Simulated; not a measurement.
Is this InRhC₄N₄ stable against decomposition?

Method: DFT PBE, scalar-relativistic, plane waves, PAW. Settings: cutoff 420 eV, Γ-centred meshes spaced at most about 0.3 Å⁻¹, and about 0.25 Å⁻¹ or finer for metals (2π included), Gaussian smearing. Spin is collinear in cells that carry moments; the others ran without spin or lost their moments.

The zero of energy is the elements' standard structures at the same level (N₂ as a molecule); no fitted shifts are applied.

All energies are static (0 K, no zero-point motion). The reference form of C is held partly by dispersion forces, which this level lacks. The magnetic state reached may not be the lowest.

The competitors are the elements and 11 reference phases of this chemical system (from databases or known types, among them C2N3, C3N4, CN, In2C3N6, In3Rh, InCN2, InN, InRh), relaxed at the same level; other known phases may be missing.

The candidate was reached from: two interpenetrating cyanide-bridged diamond nets.

```cif
data_structure
_symmetry_space_group_name_H-M 'P-43m'
_symmetry_Int_Tables_number 215
_cell_length_a 6.0608
_cell_length_b 6.0608
_cell_length_c 6.0608
_cell_angle_alpha 90.000
_cell_angle_beta 90.000
_cell_angle_gamma 90.000
_cell_volume 222.64
loop_
_atom_site_label
_atom_site_type_symbol
_atom_site_symmetry_multiplicity
_atom_site_Wyckoff_symbol
_atom_site_fract_x
_atom_site_fract_y
_atom_site_fract_z
_atom_site_occupancy
In1 In 1 b 0.50000 0.50000 0.50000 1
Rh1 Rh 1 a 0.00000 0.00000 0.00000 1
C1 C 4 e 0.18928 0.18928 0.18928 1
N1 N 4 e 0.30171 0.30171 0.30171 1
```

Task: Where does it stand against these competitors?

Result: Not stable. Its formation energy is 0.534 eV/atom. The lowest competing mixture at this composition is this:

```tsv
phase	space group	source	share of atoms	ΔE_f (eV/atom)
C	-	element	0.4000	-0.0002
N₂ gas	-	element	0.4000	0.000
InRh	Pm-3m (No. 221)	COD	0.2000	-0.395
```

The lowest database cell of C (-0.0002) lies slightly below the reference, hence the non-zero entry.

The mixture lies at -0.079 eV/atom, and the candidate lies 0.61 eV/atom above it. The candidate matches no cell in the subsets of the Crystallography Open Database and the Materials Project at hand. Such a cell could exist only far from equilibrium. It carries parallel moments up to 0.8 μB.
